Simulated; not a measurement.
Polymorphs of Ca, each relaxed with PBEsol (plane waves, PAW):

A: bcc (W type) (Im-3m)
a = b = c = 4.3216 Å, α = β = γ = 90.00°

| atom | site | symmetry | x | y | z |
|---|---|---|---|---|---|
| Ca | 2a | m-3m | 0.0000 | 0.0000 | 0.0000 |

B: fcc (Cu type) (Fm-3m)
a = 5.455 Å, b = 5.455 Å, c = 5.455 Å, α = 90.00°, β = 90.00°, γ = 90.00°

```json
[
 {"atom": "Ca", "site": "4a", "symmetry": "m-3m", "x": "0.0000", "y": "0.0000", "z": "0.0000"}
]
```

Question: Put the candidates in order of energy per atom at 0 K, lowest first, for PBEsol.

Answer: B (+0 meV/atom), A (+15 meV/atom)

Not the usual ambient phase: A. All cells were relaxed under the symmetry of their starts (and spin orders); stability against distortions was not tested throughout.

Energies hold the estimated change up to a 700 eV cutoff; steps of a few meV lie near the error of the meshes.

Potentials: the earlier of the program's two PAW sets. The files were generated under PBE; for other functionals the program regenerates the frozen cores, and for LDA and PBEsol the local potential too.
